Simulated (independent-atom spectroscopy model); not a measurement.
Electron backscattering and penetration of YSi₂

Material: YSi₂, density 4.581 g/cm³ (from a cell in the Crystallography Open Database). Monte Carlo simulation with 6000 electron tracks, free-atom Dirac elastic cross sections and the Joy-Luo stopping power; no straggling, secondaries or channelling.

Beam tilt 45° from the normal.

```
beam (keV)  backscatter coefficient  mean exit energy / beam energy  depth holding 99 % of tracks (nm)  median deposition depth (nm)  radius holding 90 % of exits (nm)
         7                     0.39                            0.72                                330                            93                                200
        20                     0.40                            0.73                               1800                           530                               1200
        50                     0.40                            0.74                               8800                          2500                               5500
```

Run: 2.6 s of CPU time on 1 thread of Intel(R) Xeon(R) Processor @ 2.60GHz (shared host), peak memory 0.87 GiB.
